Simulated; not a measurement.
Mg2BeN2 in space group I4/mmm (No. 139; Mg on 4e, Be on 2a, N on 4e) at seven volumes, PBE in a plane-wave PAW code, shape and atoms relaxed at each. One row is withheld.

```json
[
 {"V (Å³/atom)": "9.890", "P (GPa)": "?", "gap on the k-mesh (eV)": "?"},
 {"V (Å³/atom)": "10.216", "P (GPa)": "8.10", "gap on the k-mesh (eV)": "1.11"},
 {"V (Å³/atom)": "10.542", "P (GPa)": "3.74", "gap on the k-mesh (eV)": "1.02"},
 {"V (Å³/atom)": "10.868", "P (GPa)": "0.00", "gap on the k-mesh (eV)": "0.92"},
 {"V (Å³/atom)": "11.194", "P (GPa)": "-3.20", "gap on the k-mesh (eV)": "0.82"},
 {"V (Å³/atom)": "11.520", "P (GPa)": "-5.93", "gap on the k-mesh (eV)": "0.73"},
 {"V (Å³/atom)": "11.846", "P (GPa)": "-8.25", "gap on the k-mesh (eV)": "0.64"}
]
```

Fit the shown pressures and predict the withheld one.

Third-order Birch–Murnaghan: P = (3/2)B₀(x^(7/2) − x^(5/2))[1 + (3/4)(B′ − 4)(x − 1)] with x = (V₀/V)^(2/3). Least squares on the six rows gives V₀ = 10.868 Å³/atom, B₀ = 114.9 GPa, B′ = 4.24. At V = 9.890, x = 1.0649 and P = 13.24 GPa. The run itself gave 13.19 GPa.

Do the same for the gap.

A parabola in y = ln(V/V₀) gives E_g = 0.92 + (-3.2)y + (-1)y² eV; at y = -0.0943 that is 1.21 eV. The run gave 1.21 eV.

The start of the workflow was typed in or built on a structure type; neither database checked (COD, Materials Project) lists it. Its standing as an ambient phase is unchecked. Symmetry was held in the PBE relaxation; whether a distortion lowers the energy is not shown.

Potentials: the earlier of the program's two PAW sets.
